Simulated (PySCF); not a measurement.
H3ClSn (SMILES [Cl][SnH3]): properties at several levels of theory

**Molecular properties.** Dipole moment: 2.61 D (PBE0/def2-TZVPD, PySCF) [1]. Dipole moment: 2.68 D (ωB97X/def2-TZVPD, PySCF) [1]. Highest occupied level: -8.65 eV (PBE0/def2-TZVPD, PySCF) [1]. Highest occupied level: -11.06 eV (ωB97X/def2-TZVPD, PySCF) [1]. Mean static polarisability: 56.4 bohr³ (PBE0/def2-TZVPD, PySCF) [1]. Mean static polarisability: 55.8 bohr³ (ωB97X/def2-TZVPD, PySCF) [1]. Orbital gap: 7.56 eV (PBE0/def2-TZVPD, PySCF) [1]. Orbital gap: 11.85 eV (ωB97X/def2-TZVPD, PySCF) [1].

[1] gas phase, geometry B3LYP-D3(BJ)/def2-TZVP.

Levels differ between rows, so values are not all on one footing.
